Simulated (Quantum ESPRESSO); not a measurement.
```xyz
6
Lattice="3.8373 0.0000 0.0000 0.0000 3.8373 0.0000 0.0000 0.0000 8.2788" Properties=species:S:1:pos:R:3 pbc="T T T"
Ca     0.0000     1.9186     1.3380
Ca     1.9186     0.0000     6.9409
H      1.9186     1.9186     0.0000
H      0.0000     0.0000     0.0000
Br     0.0000     1.9186     5.6365
Br     1.9186     0.0000     2.6423
```
The cell was made here from a computed Materials Project entry: Ca1 and its equivalents moved by 0.04 Å along (0.00, 0.00, 1.00), space group kept. The parent is CaHBr in P4/nmm; whether this form has been observed was not checked. Stability against distortions was not tested. The layers lie 3.0 Å apart; this gap hangs on dispersion, and neither it nor the stacking was checked against the measured crystal.

A lattice sum over point charges, one formal value an element (Ca +2, H -1, Br -1), with no Sternheimer factor, costs far less than a self-consistent run. Taken along the main axis of each site's self-consistent tensor, it gives:

```
site             V along that axis, point charges (a.u.)
---------------  ---------------------------------------
Ca (atoms 1, 2)                                   -0.003
Br (atoms 5, 6)                                   -0.013
```

### Question
How do the values of a PBE PAW density (pw.x of a modified build of Quantum ESPRESSO, JTH datasets) with the all-electron reconstruction of Petrilli and co-workers compare?

### Answer
```
site  Vzz, PAW (a.u.)  PAW over point charges
----  ---------------  ----------------------
Ca              0.136                       –
Br             -0.505                      39
```
  Cores are frozen. Against all-electron runs on small test molecules, this scheme's |Vzz| missed by −5 % on Br. Ca had no test against all-electron runs.
